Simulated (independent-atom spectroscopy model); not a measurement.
## X-ray fluorescence of Sr₂TiSi₂O₈

Material: Sr₂TiSi₂O₈, density 3.675 g/cm³ (from a DFT-relaxed cell). Simulated primary fluorescence of a thick homogeneous sample (Sherman equation, xraylib cascade cross sections); no secondary enhancement or detector response. Only a fixed set of main lines is modelled (Kα, Kβ; from Sc Lℓ, Lη, Lα, Lβ1-4,6,15, Lγ1-3; from Gd Mα and Mβ, which are rough), and Siegbahn partners within 80 eV are merged at their weighted mean. Lines under 1 keV or 0.3 % are left out.

Input settings:

```yaml
task: "xrf"
elements: ["Sr", "Ti", "Si", "O"]
counts: [2, 1, 2, 8]
density: 3.675   # g/cm^3
photon_energy: 30.0   # keV
incidence_angle: 60   # deg
take_off_angle: 40   # deg
```

Conditions: 30 keV photons, incidence 60°, take-off 40° from the surface.

```
energy (keV)  assignment  relative intensity  depth (μm)
      14.142    Sr Kα1,2               100.0          69
      15.832    Sr Kβ1,3                19.5          85
      16.085      Sr Kβ2                 2.6          87
```

The depth is the 1/e sampling depth of each line in this geometry.

No peak is listed for Ti, Si, O: its lines are not excited, lie outside the range or fall under the cut.
